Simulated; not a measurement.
In DFT-LDA with PAW potentials, HfSeS in the trigonal phase (P3m1; Hf on 1a, Se on 1b, S on 1c) relaxes to a = 3.612 Å, c = 5.846 Å. Hf has 6 nearest neighbours from 2.51 Å (octahedral); Se has 3 nearest neighbours from 2.64 Å (trigonal pyramidal); S has 3 nearest neighbours from 2.51 Å (trigonal pyramidal). Against the elements it lies at -142 kJ/mol of atoms, with no fitted shifts.

It is gapped at this level: 0.30 eV (indirect). The valence maximum lies at Γ and the conduction minimum at L (3 equivalent valleys). The electron mass is 0.20, 0.64, 2.8 mₑ (principal values).

An equation-of-state fit gives a bulk modulus of 31.2 GPa. The relaxed-ion elastic constants in GPa are C11 = 138, C12 = 26.7, C13 = 8.1, C14 = -2.9, C33 = 45.2, C44 = 13.1. The elastic constants imply a Debye temperature near 232 K. Perturbation theory gives ε∞ = 15.1 (xx = yy), 7.58 (zz). Letting the ions move raises it to ε0 = 55.7 (xx = yy), 8.29 (zz). Born charges are Hf +5.47, Se -2.61, S -2.86 e. The phonon dispersion is stable (no imaginary branch). Without the LO–TO term the highest mode at Γ lies at 304 cm⁻¹.

The workflow started from a Materials Project entry (that database holds measured and hypothetical structures alike); the Crystallography Open Database copy checked does not list it. With Se and S taken as one species the cell has the higher symmetry P-3m1, so it may be an ordered model of a mixed-site phase. Its standing as an ambient phase is unchecked. The cell was relaxed with LDA under the symmetry of its start. The run is not spin-polarised. A crystal of weakly bound layers computed without a dispersion correction: the cell and the soft elastic constants depend strongly on that. The references are the lowest solids computed at this level, not always the standard phases. Scalar-relativistic: spin–orbit coupling is off unless named, which matters more the heavier the elements.

Potentials: the later of the program's two PAW sets.
